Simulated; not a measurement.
Al₄C₃ in space group R-3m (No. 166; Al on 6c, Al on 6c, C on 6c, C on 3a) at seven volumes, plane-wave PAW r²SCAN, shape and atoms relaxed at each. One row is withheld.

```json
[
 {"V (Å³/atom)": "10.426", "P (GPa)": "19.32", "gap on the k-mesh (eV)": "1.67"},
 {"V (Å³/atom)": "10.770", "P (GPa)": "11.92", "gap on the k-mesh (eV)": "1.69"},
 {"V (Å³/atom)": "11.114", "P (GPa)": "5.52", "gap on the k-mesh (eV)": "1.70"},
 {"V (Å³/atom)": "11.457", "P (GPa)": "0.00", "gap on the k-mesh (eV)": "1.71"},
 {"V (Å³/atom)": "11.801", "P (GPa)": "-4.78", "gap on the k-mesh (eV)": "1.71"},
 {"V (Å³/atom)": "12.145", "P (GPa)": "-8.91", "gap on the k-mesh (eV)": "1.72"},
 {"V (Å³/atom)": "12.489", "P (GPa)": "?", "gap on the k-mesh (eV)": "?"}
]
```

**Question.** Fit the shown pressures and predict the withheld one.

**Answer.** P = (3/2)B₀(x^(7/2) − x^(5/2))[1 + (3/4)(B′ − 4)(x − 1)] with x = (V₀/V)^(2/3). Least squares on the six rows gives V₀ = 11.457 Å³/atom, B₀ = 171 GPa, B′ = 3.83. At V = 12.489, x = 0.9441 and P = -12.50 GPa. The run itself gave -12.48 GPa.

**Question.** Do the same for the gap.

**Answer.** A parabola in y = ln(V/V₀) gives E_g = 1.71 + (0.2)y + (-2)y² eV; at y = 0.0862 that is 1.72 eV. The run gave 1.72 eV.

The workflow started from a Materials Project entry (that database holds measured and hypothetical structures alike); the Crystallography Open Database files this formula in space group No. 166, but the cells were not matched. Whether it is the stable phase at ambient conditions was not checked. The r²SCAN relaxation kept the symmetry of its start; its stability against distortions is not shown here.

Potentials: the later of the program's two PAW sets.
